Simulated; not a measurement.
ZrSi:
```
ZrSi
1.0
    1.85280    -4.90944     0.00000
    1.85280     4.90944     0.00000
    0.00000     0.00000     3.71782
Si Zr
2 2
Direct
  0.57863   0.42137   0.75000
  0.42137   0.57863   0.25000
  0.85466   0.14534   0.75000
  0.14534   0.85466   0.25000
```

Relaxed with LDA.

Question: Decompose the optical modes at the zone centre into irreducible representations, and say which are infrared and Raman allowed.

Answer: Point group mmm: Γ_opt = 2Ag + 2B1g + B1u + B2u + 2B3g + B3u. Infrared: B1u, B2u, B3u. Raman: Ag, B1g, B3g.

Question: Assign frequencies (DFPT, DFT-LDA with PAW potentials).

Answer: B1g 163, B3g 166, Ag 198, B2u 314, B1u 319, B1g 324, B3u 359, Ag 374, B3g 411 cm⁻¹.

Subscripts of B labels follow the axes of the standard setting.

Space group Cmcm. A made-up cell: these elements were put on the sites of a structure type; the Crystallography Open Database files this formula in space group No. 63, but the cells were not matched. Its standing as an ambient phase is unchecked. The cell was relaxed with LDA under the symmetry of its start; of distortions, only those at the zone centre were tested. No spin polarisation was allowed. The volume moved by -25 % from the start of the relaxation. As this level gives no gap, phonon frequencies hold no LO–TO term and depend on the k-mesh and smearing (Fermi–Dirac, 0.1 eV here).

Potentials: the later of the program's two PAW sets.
